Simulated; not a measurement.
# TiO2, first-principles data

TiO2:
```xyz
12
Lattice="5.8407 0.0000 0.0000 0.0000 3.7196 0.0000 0.0000 0.0000 9.0433" Properties=species:S:1:pos:R:3 pbc="T T T"
Ti     2.9660     0.9299     7.8171
Ti     2.8748     2.7897     1.2262
Ti     5.7952     2.7897     3.2955
Ti     0.0456     0.9299     5.7478
O      2.7097     2.7897     8.2926
O      3.1310     0.9299     0.7507
O      0.2106     0.9299     3.7709
O      5.6301     2.7897     5.2724
O      4.5403     0.9299     7.0116
O      1.3005     2.7897     2.0316
O      4.2208     2.7897     2.4900
O      1.6199     0.9299     6.5533
```

Space group Pnma (No. 62); conventional cell a = 5.841 Å, b = 3.720 Å, c = 9.043 Å, α = β = γ = 90.00°.

Method: plane-wave PAW r²SCAN. Structure relaxed to zero pressure with the same functional. Other levels are named where they apply.

### Cell and energy

- Volume per atom: 16.37 Å³
- Density: 2.70 g/cm³
- Formation energy from the elements (no fitted shifts): -3.23 eV/atom

### Electronic structure

- Band gap = 3.56 eV (indirect)
- Valence-band maximum = on the Y–Γ line, 33 % of the way from Y (k = 0.000, 0.333, 0.000 in fractions of the reciprocal vectors)
- Conduction-band minimum = at Γ
- Smallest direct gap on the standard path = 3.75 eV
- Electron effective mass = 1.3, 2.0, 13 mₑ (principal values)
- Hole effective mass = 1.6, 2.6, 9.9 mₑ (principal values)
- HSE06 gap on the r²SCAN cell = 4.77 eV

### Charges

* **Bader charges**: Ti +2.33, O -1.22 to -1.11 e

The workflow started from a Materials Project entry (that database holds measured and hypothetical structures alike); the Crystallography Open Database files this formula in space group No. 62, but the cells were not matched. It is not the phase usual at ambient conditions (space group No. 61, 136, 141). Symmetry was held in the r²SCAN relaxation; whether a distortion lowers the energy is not shown. The run is not spin-polarised. The references are the lowest solids computed at this level, not always the standard phases (solids in place of the gases).

Potentials: the later of the program's two PAW sets.
